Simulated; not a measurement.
Input file for the unnamed code:

Unnamed-code input:
```yaml
crystal:
  lattice:
    - [1.5899917506, -2.2845424126, 0.0]
    - [1.5899917506, 2.2845424126, 0.0]
    - [0.0, 0.0, 4.4447391181]
  atoms:
    - { symbol: Ta, position: [0.5, 0.5, 0.5] }
    - { symbol: Re, position: [0.0, 0.0, 0.0] }
kpoints:
  mp_grid: { grid: [16, 16, 9] }
  band_path:
    path:
      - [[0.0, 0.0, 0.0], [-0.5, 0.5, 0.0], [-0.371096419, 0.628903581, 0.0]]  # Γ-Y-C_0
      - [[0.371096419, 0.371096419, 0.0], [0.0, 0.0, 0.0], [0.0, 0.0, 0.5], [0.371096419, 0.371096419, 0.5]]  # Σ_0-Γ-Z-A_0
      - [[-0.371096419, 0.628903581, 0.5], [-0.5, 0.5, 0.5], [-0.5, 0.5, 0.0]]  # E_0-T-Y
      - [[0.0, 0.0, 0.0], [0.0, 0.5, 0.0], [0.0, 0.5, 0.5], [0.0, 0.0, 0.5], [-0.5, 0.5, 0.5]]  # Γ-S-R-Z-T
    npoints: 10
hamiltonian:
  xc: r2scan
  pseudopotentials: { kind: paw }
scf:
  n_extra_bands: 8
  convergence: { dr2_threshold: 0.0000000001 }
  occupations: { method: gaussian, width: 0.1 }
checkpoint: { write: metal.run }
output:
  forces: true
  stress: true
  eigenvalues: true
  cutoff_correction: 700 eV
  dos:
    e_range: [-15.0, 12.0]
    de: 0.05
    nscf_kmesh: { grid: [24, 24, 14] }
    projected: { site_lists: { cell: [Re, Ta] } }
```

Output (shortened):

```
Pseudopotentials: kind: paw
Pseudopotential: Ta, paw, valence charge 13
Pseudopotential: Re, paw, valence charge 15
Functional definition: r2SCAN
Crystal: 2 atoms, lattice volume = 32.290 Å³
Basis set: ecut = 500 eV, 801 PW (Γ), exchange–correlation on 96×96×144 points (64 copies of the dense FFT grid, shifted against one another)
Bands: 22, of which v1, the nominal top of the filled ones, is band 14 counted from 1 (13 counted from 0)
Symmetry: 8 space group operations
Space group: Cmmm (ITA 65), of the structure as read, at distance tolerance 3.2e-5 Å
k-points: 365 of 2304
PAW frozen core: Ta, regenerated for the run's functional
PAW frozen core: Re, regenerated for the run's functional
Initial wavefunctions: pseudopotential atomic-orbital guess
Eigensolver: davidson
Functional: x = r2scan, c = r2scan; τ floored in thin density (d = 2e-4 eV/Å³)
SCF iter   1: F=—  HF=-20825.618706 eV  |F-HF|=—  |Δ(HF+E_count)|=         —  Δρ=1.10e-2  dr2=8.07e-2  dr2_τ=9.98e-2  ethr=1.77e-3  ⟨swp⟩=5.5  Hψ=39644  notcnv=0  defer=90
all-band conjugate gradients solve this SCF's bands
preconditioner: auto → none
SCF iter   2: F=—  HF=-20825.643901 eV  |F-HF|=—  |Δ(HF+E_count)|=   2.52e-2  Δρ=5.31e-3  dr2=5.05e-3  dr2_τ=3.44e-3  ethr=2.88e-4  ⟨swp⟩=1.4  Hψ=11157  notcnv=0  defer=611
SCF iter   3: F=—  HF=-20825.645129 eV  |F-HF|=—  |Δ(HF+E_count)|=   1.23e-3  Δρ=2.76e-3  dr2=4.13e-3  dr2_τ=6.00e-4  ethr=1.80e-5  ⟨swp⟩=2.1  Hψ=9806  notcnv=0  defer=611
SCF iter   4: F=—  HF=-20825.645020 eV  |F-HF|=—  |Δ(HF+E_count)|=   1.09e-4  Δρ=4.75e-4  dr2=3.92e-5  dr2_τ=9.20e-6  ethr=1.47e-5  ⟨swp⟩=1.1  Hψ=7217  notcnv=0  defer=611
SCF iter   5: F=—  HF=-20825.645037 eV  |F-HF|=—  |Δ(HF+E_count)|=   1.68e-5  Δρ=9.54e-5  dr2=1.39e-6  dr2_τ=5.88e-7  ethr=1.40e-7  ⟨swp⟩=2.0  Hψ=9406  notcnv=0  defer=611
SCF iter   6: F=—  HF=-20825.645040 eV  |F-HF|=—  |Δ(HF+E_count)|=   2.45e-6  Δρ=3.27e-5  dr2=8.79e-7  dr2_τ=9.36e-8  ethr=4.95e-9  ⟨swp⟩=2.7  Hψ=11742  notcnv=0  defer=611
SCF iter   7: F=—  HF=-20825.645039 eV  |F-HF|=—  |Δ(HF+E_count)|=   6.72e-8  Δρ=7.07e-6  dr2=1.09e-8  dr2_τ=1.40e-9  ethr=3.14e-9  ⟨swp⟩=1.0  Hψ=7195  notcnv=0  defer=611
SCF iter   8: F=—  HF=-20825.645039 eV  |F-HF|=—  |Δ(HF+E_count)|=   2.98e-9  Δρ=1.31e-6  dr2=4.21e-10  dr2_τ=1.96e-10  ethr=3.88e-11  ⟨swp⟩=2.9  Hψ=12432  notcnv=0  defer=611
SCF iter  10: F=-20825.645039 eV  HF=-20825.645039 eV  |F-HF|=1.46e-11  |Δ(HF+E_count)|=  1.46e-11  Δρ=3.81e-8  dr2=2.29e-13  dr2_τ=5.16e-14  ethr=1.00e-12  ⟨swp⟩=4.0  Hψ=21863  notcnv=0
SCF 1 converged in 10 iterations: F = -20825.645039 eV  dr2 = 2.29e-13
NSCF: frozen V_eff on 114 k-points
NSCF: frozen V_eff on 1256 k-points
SCF converged after 10 iterations
Free energy (F): -20825.645039 eV
Harris-Foulkes:  -20825.645039 eV  (|F-HF|=1.46e-11)
Internal energy: -20825.640943 eV  (E = F + TS)
E sigma→0 (E₀):  -20825.642991 eV
Entropy (-TS):   -0.004096 eV (-2.048 meV/atom)
Estimated correction to a cutoff of 700 eV: -0.004860 eV
Fermi energy:    21.753930 eV
--- Per-component energies (eV) ---
  E_band       = -208.576894
  E_kinetic    = 908.122405
  E_local      = -1337.532443  (includes V_loc(G=0)·N_el)
  E_nonlocal   = 64.745490
  E_hartree    = 476.451668
  E_xc         = -591.548805
  E_vxc        = -562.860110  (∫ρ·V_xc dr)
  E_paw        = -17112.504785  (= ΣΔE_a)
  E_vpaw       = -262.838324  (= ΣTr[D̂ρ^β])
  E_aug_tail   = 0.000046  (compensation charges beyond the density's cutoff)
  E_vtau       = 28.882705  (kinetic-family band-sum trace: ∫τ·v_τ [+ j·A + Jᵃ·Aᵃ] dr)
  E_ewald      = -3232.147368
  E_core_change = -1.227151  (= ΣΔE_core)
  E_smearing   = -0.004096  (= −TS)
  E_closure    = 0.000000  (closes the sum)
  Σ components = -20825.645039   (vs F -20825.645039, Δ=0.00e0)
  [band-id]    e_kinetic+e_local+e_nonlocal+2·e_hartree+e_vxc+e_vpaw+e_augmentation_tail+e_vtau = -208.576896   (vs E_band -208.576894, Δ=-1.55e-6)
--- Forces (eV/Å), atoms counted from 1 ---
  atom   1  Ta     0.00000000     0.00000000     0.00000000
  atom   2  Re     0.00000000     0.00000000     0.00000000
  max |Σ_I F_I| component: 0.0 eV/Å
--- Stress (GPa, compression-positive) ---
       -0.007644       0.000000       0.000000
        0.000000      -0.003375       0.000000
        0.000000       0.000000      -0.004499
  P = ⅓ Tr σ = -0.0052 GPa (-0.052 kbar)
  The stress holds the Pulay correction. Without it, at fixed plane waves, as pw.x and ABINIT print it: P = -0.0539 GPa
  The stress includes an estimate of the error left by incomplete SCF convergence (largest component 0.0000 GPa).
--- Band table (eV; the first three rows and the last of 365) ---
  k-point 0: bands = ["-60.4813", "-47.6935", "-21.7464", "-21.4983", "-21.3406", "-13.6513", "-13.0962", "-12.8927", "11.8542", "15.4490", "17.9802", "20.1340", "20.4327", "21.2779", "22.6555", "23.0965", "23.1235", "25.4553", "26.3237", "28.5991", "33.6089", "33.8091"]
  k-point 1: bands = ["-60.4813", "-47.6936", "-21.7418", "-21.4980", "-21.3406", "-13.6632", "-13.0977", "-12.8927", "12.0113", "15.4705", "18.0241", "20.2729", "20.4415", "21.1935", "22.0631", "23.1042", "23.1999", "25.3652", "26.2694", "28.1521", "33.8472", "34.2017"]
  k-point 2: bands = ["-60.4812", "-47.6940", "-21.7301", "-21.4972", "-21.3406", "-13.6931", "-13.1016", "-12.8926", "12.4628", "15.4899", "18.1450", "20.3705", "20.6745", "20.9723", "21.2041", "22.9358", "23.0560", "25.1614", "26.1392", "27.0833", "34.5156", "35.2664"]
  k-point 364: bands = ["-60.4067", "-47.5396", "-22.1142", "-21.8055", "-21.5750", "-14.2476", "-13.6392", "-13.4882", "16.4742", "17.4801", "17.4868", "18.6630", "20.0251", "21.0999", "22.4273", "23.2803", "25.4069", "28.9287", "29.3174", "29.6481", "30.4463", "33.6457"]
  band table: 22 of 22 bands, residual norms ≤ 1.0e-3 eV
```

Cost: about 80 core-seconds (a rough figure) on shared cores.

The first step of the workflow began from a Materials Project structure, measured or hypothetical; the Crystallography Open Database copy checked does not list it. With Ta and Re taken as one species the cell is a slightly distorted bcc lattice (Im-3m when undistorted), so it may be an ordered model of a mixed-site phase. Whether it is the stable phase at ambient conditions was not checked. The cell was relaxed with r²SCAN under the symmetry of its start; its stability against distortions is not shown here. The run is not spin-polarised. Axis ratios of metals converge slowly with the k-mesh, so a and c are less sure than the volume. Scalar-relativistic: spin–orbit coupling is off unless named, which matters more the heavier the elements.

Potentials: the later of the program's two PAW sets.

The unnamed code is a plane-wave DFT program.
